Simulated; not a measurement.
# TiRh: stiffness from a series of strains

```
CELL_PARAMETERS angstrom
2.98800 0.00000 0.00000
0.00000 2.98800 0.00000
0.00000 0.00000 3.35000
ATOMIC_POSITIONS crystal
Ti 0.50000 0.50000 0.50000
Rh 0.00000 0.00000 0.00000
```

Atom numbers follow the list: Ti1, Rh2.

The cell comes from COD entry 1523124, which wasn't checked; take it as a given geometry.

Spin polarisation is left out, and whether a magnetic state lies lower isn't shown here.

All numbers below come from DFT, PBEsol, all-electron LAPW, scalar-relativistic.

Numerical set-up: a Γ-centred 11×11×10 k mesh, Fermi–Dirac smearing of 0.05 eV, basis error target 1 meV/atom, no spin polarisation.

The strain is applied along the Cartesian axes of the cell as listed (the other components stay zero). Fractional coordinates are held (clamped ions).

σ is the change of stress from the unstrained cell, whose pressure is -6.73 GPa (positive in compression); in σ tension is positive, so slopes are stress–strain coefficients at that pressure. In a metal the k mesh adds noise.

Only quantities that a quadratic follows smoothly over the whole series are listed; rougher ones are left out.

```tsv
εzz	σzz (GPa)	σxx (GPa)
-0.0200	-5.25	-3.25
-0.0100	-2.64	-1.54
0.0000	0.00	0.00
0.0200	5.07	2.74
```

Fit the series and read off the stiffness at zero strain.

Least-squares fits y = p0 + p1 x + p2 x² to the rows give σzz (GPa): p1 = 258, p2 = -190; σxx (GPa): p1 = 150, p2 = -660. So C33 = 258 GPa and C13 = 150 GPa, for these axes.

One run, at εzz = 0.0100, is withheld. Predict its row.

The fits give 2.55, 1.44; the run gave 2.58, 1.42.

Timing: 5 timed runs behind this (inputs of 2 atoms) took 19 to 25 s of wall time each (median 23 s), on one thread of Intel Xeon 6975P-C (Granite Rapids) or Intel Xeon Platinum 8488C (Sapphire Rapids). Launch command: `dft run input.yaml --threads 1 --pin off --max-ram 3072MiB --backend cpu --events-out ev --progress --plain --runs-dir out`. The hosts were shared with other jobs. The program was a development build.
